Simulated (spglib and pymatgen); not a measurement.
```cif
data_F3MgNa
_chemical_formula_sum 'Na1 Mg1 F3'
_space_group_name_H-M_alt 'Pm-3m'
_space_group_IT_number 221
_space_group_name_Hall '-P 4 2 3'
_cell_length_a 3.95084
_cell_length_b 3.95084
_cell_length_c 3.95084
_cell_angle_alpha 90.000
_cell_angle_beta 90.000
_cell_angle_gamma 90.000
loop_
_atom_site_label
_atom_site_type_symbol
_atom_site_symmetry_multiplicity
_atom_site_Wyckoff_symbol
_atom_site_fract_x
_atom_site_fract_y
_atom_site_fract_z
_atom_site_occupancy
Na1 Na 1 a 0.00000 0.00000 0.00000 1
Mg1 Mg 1 b 0.50000 0.50000 0.50000 1
F1 F 3 c 0.00000 0.50000 0.50000 1
```

Treat the ions as point charges Na +1, Mg +2, F -1: what are the Madelung potentials and the lattice sum per formula unit?

Ewald energy -45.11 eV per NaMgF3 (-4353 kJ/mol). Potentials: Na (1a) -9.82 V, Mg (1b) -22.56 V, F (3c) 11.76 V (zero of potential: the cell average). This is the point-charge term alone, without repulsion, polarisation or covalency.

Coordinates from mp-560399 of the Materials Project (computed, not measured). (spglib and pymatgen; tolerance 0.01 Å.)
